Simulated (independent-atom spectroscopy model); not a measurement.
## Simulated characterisation of CdBr₂

Density 5.376 g/cm³ (from a cell in the Crystallography Open Database); formula mass 272 g/mol; mass fractions Cd 41.3 %, Br 58.7 %.

**Photoelectron survey.** Simulated without chemical shifts from Dirac-Slater cross sections, dipole angular factors and TPP-2M paths; analyser transmission is flat. The TPP-2M gap parameter is set to 0, which shortens the paths if the solid is an insulator. Listed are full shells bound by more than 14 eV, with kinetic energy above 150 eV and area above 1 % of the strongest (a doublet is listed only if both partners pass the cuts on binding and kinetic energy, and then whole if its stronger partner passes 1 %); Auger lines and the 2s levels of N, O and F are left out, and shallow levels are bands in real solids.

Conditions: photon energy 1486.7 eV, 54.7° between source and analyser.

| binding energy (eV) | assignment | relative intensity |
| --- | --- | --- |
| 27.0 | Br 4s | 4.0 |
| 63.9 | Cd 4p | 23.5 |
| 69.0 | Br 3d5/2 | 34.9 |
| 70.0 | Br 3d3/2 | 24.0 |
| 109.8 | Cd 4s | 7.1 |
| 182.0 | Br 3p3/2 | 64.9 |
| 189.0 | Br 3p1/2 | 33.5 |
| 257.0 | Br 3s | 29.0 |
| 405.2 | Cd 3d5/2 | 100.0 |
| 411.9 | Cd 3d3/2 | 68.8 |
| 618.4 | Cd 3p3/2 | 62.0 |
| 652.6 | Cd 3p1/2 | 29.8 |
| 772.0 | Cd 3s | 19.6 |

**Electron-excited X-ray lines.** Line intensities are computed for a thin foil, without absorption or detector efficiency. Only a fixed set of main lines is modelled (Kα, Kβ; from Sc Lℓ, Lη, Lα, Lβ1-4,6,15, Lγ1-3; from Gd Mα and Mβ, which are rough), and Siegbahn partners within 80 eV are merged at their weighted mean. Lines under 0.5 % are left out.

Conditions: 120 keV beam, spectrum up to 40 keV.

```
energy (keV)  assignment  relative intensity
       1.293       Br Lℓ                 4.3
       1.339       Br Lη                 1.6
       1.481    Br Lα1,2               100.0
       1.523      Br Lβ6                0.50
       1.526      Br Lβ1                43.0
       1.598    Br Lβ3,4                 5.8
       2.767       Cd Lℓ                 1.8
       2.957       Cd Lη                0.54
       3.133    Cd Lα1,2                48.1
       3.317      Cd Lβ1                18.5
       3.389    Cd Lβ3,4                 4.7
       3.528   Cd Lβ2,15                 4.8
       3.718      Cd Lγ1                 1.9
       3.951    Cd Lγ2,3                0.87
      11.908    Br Kα1,2                61.7
      13.290    Br Kβ1,3                 9.4
      13.469      Br Kβ2                0.71
      22.984      Cd Kα2                 4.3
      23.174      Cd Kα1                 8.0
      26.083    Cd Kβ1,3                 2.2
```

**Core-loss edges.** Calculated core-loss signals from Born partial cross sections, each subshell integrated from its own tabulated edge; fine structure, white lines and giant resonances are missing. Listed are K, p, d and f edges from 35 to 3200 eV; where a pair is split by more than 0.35 of the window only the lower edge is given, and overlap of windows is ignored.

Conditions: 80 keV beam, collection semi-angle 20 mrad, window 200 eV.

```tsv
edge (eV)	assignment	relative intensity	cross section (b)
64	Cd N2,3	13.4	76400
69	Br M4,5	100.0	285000
182	Br M2,3	7.7	21900
405	Cd M4,5	6.1	34500
618	Cd M2,3	0.62	3520
1550	Br L2,3	0.28	794
```

**X-ray fluorescence.** Simulated primary fluorescence of a thick homogeneous sample (Sherman equation, xraylib cascade cross sections); no secondary enhancement or detector response. Only a fixed set of main lines is modelled (Kα, Kβ; from Sc Lℓ, Lη, Lα, Lβ1-4,6,15, Lγ1-3; from Gd Mα and Mβ, which are rough), and Siegbahn partners within 80 eV are merged at their weighted mean. Lines under 1 keV or 0.3 % are left out.

Conditions: 8.048 keV photons, incidence 60°, take-off 40° from the surface.

```
energy (keV)  assignment  relative intensity  depth (μm)
       1.293       Br Lℓ                0.33        0.45
       1.481    Br Lα1,2                10.3        0.61
       1.526      Br Lβ1                 5.3        0.65
       1.598    Br Lβ3,4                0.60        0.29
       2.767       Cd Lℓ                 2.8        0.95
       2.957       Cd Lη                 1.1         1.1
       3.133    Cd Lα1,2               100.0         1.3
       3.317      Cd Lβ1                50.2         1.4
       3.389    Cd Lβ3,4                15.3         1.5
       3.430      Cd Lβ6                0.89         1.5
       3.528   Cd Lβ2,15                13.2         1.6
       3.718      Cd Lγ1                 4.6         1.3
       3.951    Cd Lγ2,3                 2.4         1.2
```

The depth is the 1/e sampling depth of each line in this geometry.
